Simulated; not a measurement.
Profile along the Cu–Cu line in Cu3Au (Cu3Au type)

Cu3Au (Cu3Au type)

```xyz
4
Lattice="3.7348 0.0000 0.0000 0.0000 3.7348 0.0000 0.0000 0.0000 3.7348" Properties=species:S:1:pos:R:3 pbc="T T T"
Cu     0.0000     1.8674     1.8674
Cu     1.8674     0.0000     1.8674
Cu     1.8674     1.8674     0.0000
Au     0.0000     0.0000     0.0000
```

Fields along a shortest Cu–Cu line of a {110} plane (2.64 Å), from Cu to Cu, interpolated on the slice's grid (step about 0.2 Å). Method: r2SCAN (plane waves to 500 eV, PAW, scalar-relativistic). k mesh 13×13×13. These are valence fields of a PAW run, semicore shells included where kept as valence: close to a nucleus they are smooth pseudo fields. Cu3Au is run without spin polarisation. Cu3Au was relaxed with its symmetry unable to fall. Spin-orbit coupling is left out, though Au is heavy.

```tsv
distance from Cu (Å)	valence electron density (e/Å³)	electron localisation function
0.00	70.50	x
0.13	59.24	x
0.26	35.92	x
0.40	16.78	x
0.53	6.73	0.33
0.66	2.65	0.22
0.79	1.07	0.19
0.92	0.49	0.16
1.06	0.31	0.16
1.19	0.25	0.18
1.32	0.23	0.20
1.45	0.25	0.18
1.58	0.31	0.16
1.72	0.49	0.16
1.85	1.07	0.19
1.98	2.65	0.22
2.11	6.73	0.33
2.24	16.78	x
2.38	35.92	x
2.51	59.24	x
2.64	70.50	x
```

x: too close to a nucleus for the ELF to mean much.

Density on the Cu–Cu line (2.64 Å) at its midpoint: 0.23 e/Å³. ELF at that point: 0.20.
